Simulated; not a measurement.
SnC (wurtzite, P6_3mc) at seven volumes, PBEsol in a plane-wave PAW code, shape and atoms relaxed at each. One row is withheld.

```
V (Å³/atom)  P (GPa)  gap on the k-mesh (eV)
-----------  -------  ----------------------
14.472         15.86                    1.49
14.950          9.67                    1.31
15.427          4.43                    1.14
15.904          0.00                    0.96
16.381         -3.74                    0.78
16.858         -6.89                    0.61
17.335             ?                       ?
```

**Question.** Fit the shown pressures and predict the withheld one.

**Answer.** P = (3/2)B₀(x^(7/2) − x^(5/2))[1 + (3/4)(B′ − 4)(x − 1)] with x = (V₀/V)^(2/3). Least squares on the six rows gives V₀ = 15.905 Å³/atom, B₀ = 135 GPa, B′ = 4.57. At V = 17.335, x = 0.9442 and P = -9.55 GPa. The run itself gave -9.55 GPa.

**Question.** Do the same for the gap.

**Answer.** A parabola in y = ln(V/V₀) gives E_g = 0.96 + (-5.9)y + (-3)y² eV; at y = 0.0861 that is 0.43 eV. The run gave 0.44 eV.

The start of the workflow was typed in or built on a structure type; neither database checked (COD, Materials Project) lists it. Whether it is the stable phase at ambient conditions was not checked. The PBEsol relaxation kept the symmetry of its start; of distortions, only those at the zone centre were tested. Its formation energy is positive at this level, so the cell may be metastable or incomplete. Scalar-relativistic: spin–orbit coupling is off unless named, which matters more the heavier the elements.

Potentials: the earlier of the program's two PAW sets. The files were generated under PBE; for other functionals the program regenerates the frozen cores, and for LDA and PBEsol the local potential too.
